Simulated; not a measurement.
WSe$_{2}$ (P6_3/mmc), relaxed with PBE (plane waves, PAW): a = 3.321 Å, b = 3.321 Å, c = 15.271 Å, α = 90.00°, β = 90.00°, γ = 120.00°.

```
Item            Value
--------------  -----
gap (eV)         1.47
ΔH_f (eV/atom)  -0.56
```

**Question.** The same phase is relaxed and computed with r²SCAN in the same code. What are the cell and these values now?

**Answer.** a = b = 3.315 Å, c = 13.722 Å, α = β = 90.00°, γ = 120.00°.

gap (eV): 1.33
ΔH_f (eV/atom): -0.61

Relaxed far from the usual cell of the phase: WSe2, P6_3/mmc (W on 2c, Se on 4f) with PBE. Weakly bound layers, chains or molecules computed without a dispersion correction, so cells and soft constants are ill determined: WSe2, P6_3/mmc (W on 2c, Se on 4f) with PBE; WSe2, P6_3/mmc (W on 2c, Se on 4f) with r²SCAN. All cells were relaxed under the symmetry of their starts (and spin orders); stability against distortions was not tested throughout. Rows with no word on spin ran without spin polarisation. Scalar-relativistic: spin–orbit coupling is off unless named, which matters more the heavier the elements.

Potentials: the later of the program's two PAW sets.

The program is a plane-wave DFT code.

Formation energies count from the lowest solids of the elements computed at the same level, not from gases.
